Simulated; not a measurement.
AcB in the WC-type structure

Level of theory: DFT, r²SCAN, scalar-relativistic, no spin polarisation; plane waves to 600 eV with PAW datasets, Γ-centred 10×10×10 mesh, 0.05 eV Gaussian smearing. The datasets are the program's generated set soft_2.

```
Ac B
1.0
     4.13275    0.00000    0.00000
    -2.06637    3.57907    0.00000
     0.00000    0.00000    3.42017
Ac B
1 1
Direct
  0.00000 0.00000 0.00000
  0.66667 0.33333 0.50000
```

This is a trial structure made by placing the elements on a prototype's sites, so it needn't be the stable form.

**Question.** Which orbitals carry the states at the Fermi level, and how many states are there?

**Answer.** Within 0.1 eV of it: B 2p 53 %, Ac 6d 27 %, Ac 5f 12 % (shares among the projected shells). The density of states at the Fermi level is about 2.1 states/eV per cell, averaged over 0.3 eV.

Density of states (tetrahedra, averaged over 0.5 eV; states/eV per cell of 2 atoms; energy in eV from the Fermi level; projections on Löwdin-orthogonalised atomic orbitals, summed over sites):

```tsv
E	total	Ac 6d	B 2p	Ac 5f	B 2s	Ac 7s
-5.60	2.22	0.66	0.02	0.12	1.11	0.12
-5.10	0.24	0.05	0.00	0.02	0.13	0.01
-4.60	0.03	0.00	0.00	0.00	0.02	0.00
-4.10	0.00	0.00	0.00	0.00	0.00	0.00
-3.60	0.00	0.00	0.00	0.00	0.00	0.00
-3.10	0.00	0.00	0.00	0.00	0.00	0.00
-2.60	0.22	0.10	0.09	0.01	0.00	0.01
-2.10	1.74	0.68	0.75	0.08	0.04	0.11
-1.60	1.94	0.72	0.86	0.11	0.03	0.12
-1.10	1.35	0.52	0.66	0.09	0.01	0.04
-0.60	1.38	0.48	0.70	0.13	0.01	0.02
-0.10	2.02	0.55	1.07	0.25	0.04	0.02
0.40	2.41	0.84	1.16	0.23	0.03	0.05
0.90	0.84	0.28	0.43	0.09	0.01	0.01
1.40	1.05	0.48	0.41	0.12	0.01	0.01
1.90	1.10	0.71	0.16	0.15	0.01	0.03
2.40	1.24	0.82	0.12	0.17	0.03	0.04
2.90	1.01	0.61	0.09	0.20	0.02	0.04
3.40	1.45	0.61	0.16	0.56	0.03	0.05
3.90	2.13	0.81	0.18	0.97	0.06	0.06
4.40	2.42	0.74	0.14	1.36	0.05	0.06
4.90	2.78	0.55	0.18	1.87	0.05	0.07
```

These numbers lack spin–orbit coupling.

Timing: the r2SCAN single point behind this (2 atoms in its input) took 1.8 min (wall time) on 2 threads (processor not recorded). The program was a development build.
